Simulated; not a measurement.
CaTiO₃:
```yaml
crystal:
  lattice:
    - [3.88216, 0.00000, 0.00000]
    - [0.00000, 3.88216, 0.00000]
    - [0.00000, 0.00000, 3.88216]
  atoms:
    - { symbol: Ca, position: [0.00000, 0.00000, 0.00000] }
    - { symbol: Ti, position: [0.50000, 0.50000, 0.50000] }
    - { symbol: O, position: [0.00000, 0.50000, 0.50000] }
    - { symbol: O, position: [0.50000, 0.50000, 0.00000] }
    - { symbol: O, position: [0.50000, 0.00000, 0.50000] }
```

Tensor components refer to the Cartesian frame of this cell.

Give the high-frequency dielectric tensor and the Born effective charge tensors of the independent atoms from DFPT, the unnamed program at the PBE level (PAW).


ε∞:
```
6.25  0.00  0.00
0.00  6.25  0.00
0.00  0.00  6.25
```
Z* of atom 1 (Ca), rows: field, columns: displacement, in e:
```
2.58  0.00  0.00
0.00  2.58  0.00
0.00  0.00  2.58
```
Z* of atom 2 (Ti), rows: field, columns: displacement, in e:
```
7.27  0.00  0.00
0.00  7.27  0.00
0.00  0.00  7.27
```
Z* of atom 3 (O), rows: field, columns: displacement, in e:
```
-5.84   0.00   0.00
 0.00  -2.01   0.00
 0.00   0.00  -2.01
```

Static charges for comparison (Bader): Ca1 +1.61, Ti2 +2.25, O3 -1.29 e. Born charges measure polarisation by displacement and can exceed these by far.

Space group Pm-3m (cubic perovskite). A made-up cell: these elements were put on the sites of a structure type; the Crystallography Open Database files this formula in space group No. 221, but the cells were not matched. Its standing as an ambient phase is unchecked. Symmetry was held in the PBE relaxation. At this level the phase is dynamically unstable (imaginary phonons). No spin polarisation was allowed.

Potentials: the later of the program's two PAW sets.
